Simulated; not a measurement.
CuI:
```
CuI
1.0
    4.18701     0.00000     0.00000
   -2.09351     3.62606     0.00000
    0.00000     0.00000     6.89761
Cu I
2 2
Direct
  0.66667   0.33333   0.87373
  0.33333   0.66667   0.37373
  0.66667   0.33333   0.50127
  0.33333   0.66667   0.00127
```

Relaxed with PBEsol. Special points in fractions of this cell's reciprocal vectors: Γ (0.000, 0.000, 0.000); M (0.500, 0.000, 0.000); K (0.333, 0.333, 0.000); A (0.000, 0.000, 0.500); L (0.500, 0.000, 0.500); H (0.333, 0.333, 0.500).

Question: List the band energies nearest the valence-band maximum at these points for PBEsol with spin–orbit coupling in a plane-wave PAW code.

Answer: In eV from the valence-band maximum; about four levels below and three above (degenerate sets whole), none deeper than 8.9 eV; points with the same levels are listed once.

```tsv
k	below	above
Γ	-0.06 -0.06 0.00 0.00	1.05 1.05 1.83 1.83
M	-1.33 -1.33 -0.97 -0.97	2.36 2.36 2.76 2.76
K	-1.67 -1.67 -1.67 -1.63 -1.59 -1.59	2.85 2.85 4.02
A	-0.48 -0.48 -0.48 -0.48	2.18 2.18 2.18 2.18
L	-1.45 -1.45 -1.45 -1.45	2.24 2.24 2.24 2.24
H	-1.42 -1.42 -1.40 -1.40	3.01 3.01 3.06 3.06
```

Space group P6_3mc (wurtzite). The workflow started from a Materials Project entry (that database holds measured and hypothetical structures alike); the Crystallography Open Database files this formula in space group No. 186, but the cells were not matched. It is not the phase usual at ambient conditions (space group No. 216). The cell was relaxed with PBEsol under the symmetry of its start; its stability against distortions is not shown here. No spin polarisation was allowed.

Potentials: the later of the program's two PAW sets.
